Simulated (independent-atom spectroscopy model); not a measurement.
X-ray reflectivity of Pt / TaN / LiNbO₃ / ZrN / Si

Calculated: specular X-ray reflectivity by Parratt recursion with Névot-Croce roughness and Henke factors; no beam divergence or background; θ is the grazing angle of incidence, not 2θ. Photon energy 8047.8 eV; layers from the top.

| layer | density (g/cm³) | thickness (nm) | roughness of its top (nm) |
| --- | --- | --- | --- |
| Pt | 19.61 | 5.88 | 0.71 |
| TaN | 12.22 | 44.7 | 0.81 |
| LiNbO₃ | 4.63 | 39 | 0.96 |
| ZrN | 7.03 | 43.8 | 0.36 |
| Si | 2.33 | substrate | 0.72 |

```
θ (°)  log₁₀ R
 0.06    -0.01
 0.07    -0.01
 0.08    -0.01
 0.09    -0.02
  0.1    -0.02
 0.11    -0.02
 0.12    -0.02
 0.13    -0.02
 0.14    -0.02
 0.15    -0.03
 0.16    -0.03
 0.17    -0.03
 0.18    -0.03
 0.19    -0.03
  0.2    -0.04
 0.21    -0.04
 0.22    -0.04
 0.23    -0.04
 0.24    -0.04
 0.25    -0.05
 0.26    -0.05
 0.27    -0.05
 0.28    -0.05
 0.29    -0.06
  0.3    -0.06
 0.31    -0.06
 0.32    -0.07
 0.33    -0.07
 0.34    -0.07
 0.35    -0.08
 0.36    -0.08
 0.37    -0.09
 0.38    -0.09
 0.39    -0.10
  0.4    -0.10
 0.41    -0.11
 0.42    -0.12
 0.43    -0.13
 0.44    -0.15
 0.45    -0.17
```

Away from its ends the grid shows no minima deeper than 0.02 in log₁₀ R, and log₁₀ R is -0.2 at 0.45°. Above the critical angle this step would barely resolve the fastest fringes.
